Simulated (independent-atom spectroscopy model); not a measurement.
# BaZnAsF: electron backscattering and penetration

Material: BaZnAsF, density 5.54 g/cm³ (from a DFT-relaxed cell). Monte Carlo simulation with 6000 electron tracks, free-atom Dirac elastic cross sections and the Joy-Luo stopping power; no straggling, secondaries or channelling.

Input settings:

```yaml
task: "sem"
elements: ["Ba", "Zn", "As", "F"]
counts: [1, 1, 1, 1]
density: 5.54   # g/cm^3
beam_energy: [5, 10, 30]   # keV
tilt: 70   # deg
```

Beam tilt 70° from the normal.

| beam (keV) | backscatter coefficient | mean exit energy / beam energy | depth holding 99 % of tracks (nm) | median deposition depth (nm) | radius holding 90 % of exits (nm) |
| --- | --- | --- | --- | --- | --- |
| 5 | 0.60 | 0.80 | 160 | 37 | 100 |
| 10 | 0.61 | 0.82 | 490 | 120 | 290 |
| 30 | 0.62 | 0.84 | 2900 | 770 | 1600 |

Run: 1.1 s of CPU time on 1 thread of Intel(R) Xeon(R) Processor @ 2.60GHz (shared host), peak memory 0.87 GiB.
